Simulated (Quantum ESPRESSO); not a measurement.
## Electric field gradients in LaSF

```xyz
6
Lattice="4.0398 0.0000 0.0000 0.0000 4.0398 0.0000 0.0000 0.0000 6.9697" Properties=species:S:1:pos:R:3 pbc="T T T"
F      0.0000     0.0000     0.0000
F      2.0199     2.0199     0.0000
La     2.0199     0.0000     1.6173
La     0.0000     2.0199     5.3524
S      2.0199     0.0000     4.5285
S      0.0000     2.0199     2.4412
```
The cell was made here from an entry of the Crystallography Open Database (unchecked): atoms relaxed with PBE in the measured cell (PBE without dispersion, pw.x of a modified build of Quantum ESPRESSO, symmetry kept).  Stability against distortions was not tested. The run has no spin polarisation.

Computed: field gradients by a PBE PAW density (pw.x of Quantum ESPRESSO, JTH datasets) with the all-electron reconstruction of Petrilli and co-workers, 30 Ha, k-mesh 6×6×4 through Γ.

| site | site symmetry | Vzz (10²¹ V/m²) | η_Q | ∣C_Q∣ (MHz) |
|---|---|---|---|---|
| F (atoms 1, 2) | -4m2 | 1.42 | 0.00 | – |
| La (atoms 3, 4) | 4mm | 0.95 | 0.00 | 4.57 (¹³⁹La) |
| S (atoms 5, 6) | 4mm | -2.55 | 0.00 | 4.19 (³³S) |

Quadrupole moments taken as inputs (sizes, barn, from the tables of PySCF and pymatgen): ¹³⁹La 0.2, ³³S 0.0678.

Principal values are ordered |Vxx| ≤ |Vyy| ≤ |Vzz|, η = (Vxx − Vyy)/Vzz, and C_Q = eQVzz/h is given by its size. Cores are frozen. Against all-electron runs on small test molecules, this scheme's |Vzz| missed by −6 to +4 % (−29 % in KF) on F, −3 % on S. La had no test against all-electron runs. Spin–orbit coupling is left out, a limit on La.
